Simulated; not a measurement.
LiTi₂O₄, one structure, two calculations

Cell: a computed structure from the Materials Project (it need not be an observed phase).

```cif
data_LiTi2O4
_symmetry_space_group_name_H-M 'Fd-3m:1'
_symmetry_Int_Tables_number 227
_cell_length_a 8.3959
_cell_length_b 8.3959
_cell_length_c 8.3959
_cell_angle_alpha 90.000
_cell_angle_beta 90.000
_cell_angle_gamma 90.000
loop_
_atom_site_label
_atom_site_type_symbol
_atom_site_symmetry_multiplicity
_atom_site_Wyckoff_symbol
_atom_site_fract_x
_atom_site_fract_y
_atom_site_fract_z
Li Li 8 b 0.2500 0.2500 0.7500
Ti Ti 16 c 0.6250 0.6250 0.1250
O O 32 e 0.3872 0.6128 0.1128
```

One atom of each set is listed; the run and its k-mesh use a cell of 14 atoms with edges of 5.94, 5.94, 5.94 Å.

First run. Method: Kohn–Sham DFT, PBE, plane waves and PAW, scalar-relativistic, 420 eV cutoff, Γ-centred 7×7×7 k-points, Fermi–Dirac smearing 0.05 eV.

```csv
site,V_zz (10²¹ V/m²),η
Ti,0.83,0.00
O,0.23,0.00
```

Second run. The same atoms and settings, except that the functional is r2SCAN and the cutoff is 500 eV.

(1) Given the first result, estimate the second.

Results:

(1) 

```json
{"site": "Ti", "V_zz": "0.96", "η": "0.00", "change of V_zz": "+0.13"}
{"site": "O", "V_zz": "0.13", "η": "0.00", "change of V_zz": "-0.10"}
```

The largest change of V_zz is on Ti, from 0.83 to 0.96. Sites without a gradient aren't listed.

The run finds no gap above 0.1 eV (a metal, or nearly one), so the gradients can move by 10 % or more with the k-mesh. 

Run times: of two timed runs behind this (inputs of 14 atoms), the shorter took 18 s of wall time and the longer 31 s, on one thread of Arm Neoverse V2. Launch command: `dft run input.yaml --threads 1 --pin off --max-ram 2560MiB --backend cpu --events-out ev --progress --plain --runs-dir out`. The hosts were shared, so the times are rough. The program was a development build.
